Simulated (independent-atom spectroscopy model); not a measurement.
Cs₂PSe₅: X-ray fluorescence

Material: Cs₂PSe₅, density 3.911 g/cm³ (from a DFT-relaxed cell). Simulated primary fluorescence of a thick homogeneous sample (Sherman equation, xraylib cascade cross sections); no secondary enhancement or detector response. Only a fixed set of main lines is modelled (Kα, Kβ; from Sc Lℓ, Lη, Lα, Lβ1-4,6,15, Lγ1-3; from Gd Mα and Mβ, which are rough), and Siegbahn partners within 80 eV are merged at their weighted mean. Lines under 1 keV or 0.3 % are left out.

Conditions: 59.54 keV photons, incidence 45°, take-off 45° from the surface.

| energy (keV) | assignment | relative intensity | depth (μm) |
| --- | --- | --- | --- |
| 4.285 | Cs Lα1,2 | 0.44 | 4.5 |
| 11.208 | Se Kα1,2 | 10.0 | 24 |
| 12.494 | Se Kβ1,3 | 2.0 | 32 |
| 30.625 | Cs Kα2 | 52.9 | 110 |
| 30.973 | Cs Kα1 | 100.0 | 110 |
| 34.964 | Cs Kβ1,3 | 36.7 | 140 |
| 35.819 | Cs Kβ2 | 8.0 | 140 |

The depth is the 1/e sampling depth of each line in this geometry.

Q: How do the shares of the listed intensity compare with the atomic fractions?

A: Cs: 94.3 % of the intensity, 25.0 % of the atoms; Se: 5.7 % of the intensity, 62.5 % of the atoms. Excitation, fluorescence yield and absorption in the matrix differ from line to line. No peak is listed for P (not excited, outside the range or under the cut).
